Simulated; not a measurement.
AlInSb2:
```cif
data_AlInSb2
_chemical_formula_sum 'Al1 In1 Sb2'
_space_group_name_H-M_alt 'P-4m2'
_space_group_IT_number 115
_space_group_name_Hall 'P -4 -2'
_cell_length_a 4.49793
_cell_length_b 4.49793
_cell_length_c 6.35828
_cell_angle_alpha 90.000
_cell_angle_beta 90.000
_cell_angle_gamma 90.000
loop_
_atom_site_label
_atom_site_type_symbol
_atom_site_symmetry_multiplicity
_atom_site_Wyckoff_symbol
_atom_site_fract_x
_atom_site_fract_y
_atom_site_fract_z
_atom_site_occupancy
Al1 Al 1 a 0.00000 0.00000 0.00000 1
In1 In 1 c 0.50000 0.50000 0.50000 1
Sb1 Sb 2 g 0.00000 0.50000 0.23318 1
```

Relaxed at zero pressure with plane-wave PAW r²SCAN.

The volume is lowered by 6 % and shape and atoms relax at that volume. What pressure results, and how do the axes share the change?

3.5 GPa; a -2.0 %, b -2.0 %, c -2.1 %; the energy rises by 20 meV/atom.

The gap sampled on the k-mesh is 0.95 eV before. And after?

1.07 eV.

Give the new structure.


Space group P-4m2 (No. 115); a = b = 4.4077 Å, c = 6.2239 Å, α = β = γ = 90.00°

```tsv
atom	site	symmetry	x	y	z
Al	1a	-4m2	0.0000	0.0000	0.0000
In	1c	-4m2	0.5000	0.5000	0.5000
Sb	2g	2mm.	0.0000	0.5000	0.2324
```

The phase is kept; no other phase was compared at this pressure.

The first step of the workflow began from a Materials Project structure, measured or hypothetical; the Crystallography Open Database copy checked does not list it. With Al and In taken as one species the cell has the higher symmetry F-43m, so it may be an ordered model of a mixed-site phase. Its standing as an ambient phase is unchecked. The r²SCAN relaxation kept the symmetry of its start; its stability against distortions is not shown here. Scalar-relativistic: spin–orbit coupling is off unless named, which matters more the heavier the elements.

Potentials: the later of the program's two PAW sets.
